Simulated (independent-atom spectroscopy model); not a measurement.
Simulated: angle-resolved photoelectron peak ratio of a uniform film on a substrate, with effective attenuation lengths from TPP-2M inelastic mean free paths (nominal band gaps) corrected for elastic scattering by the single-scattering albedo, Dirac-Hartree-Slater cross sections, magic-angle geometry in the dipole approximation. Angles are from the surface normal. Film VO₂ (4.07 g/cm³) on InP (4.81 g/cm³), photon energy 9251.7 eV, peaks V 1s (film) and In 2p3/2 (substrate).

Attenuation lengths: 5.75 nm for the film peak in the film, 7.99 nm for the substrate peak in the film and 8.48 nm in the substrate.

Task: The model is R = R∞·[1 − exp(−d/(L_f cos θ))]/exp(−d/(L_s cos θ)), with L_f and L_s the lengths of the film and substrate peaks in the film, and R∞ = 1.047 the ratio of the two bulk signals. How thick is the film?

```
emission angle (°)  film/substrate ratio
                 0                  6.34
                10                  6.54
                20                  7.23
                30                  8.69
                40                  11.7
                45                  14.5
                50                  19.1
                55                  27.3
```

Result: d = 15 nm. At normal emission 1 − exp(−d/L_f) = 0.926 and exp(−d/L_s) = 0.153, which gives R ≈ 6.34.
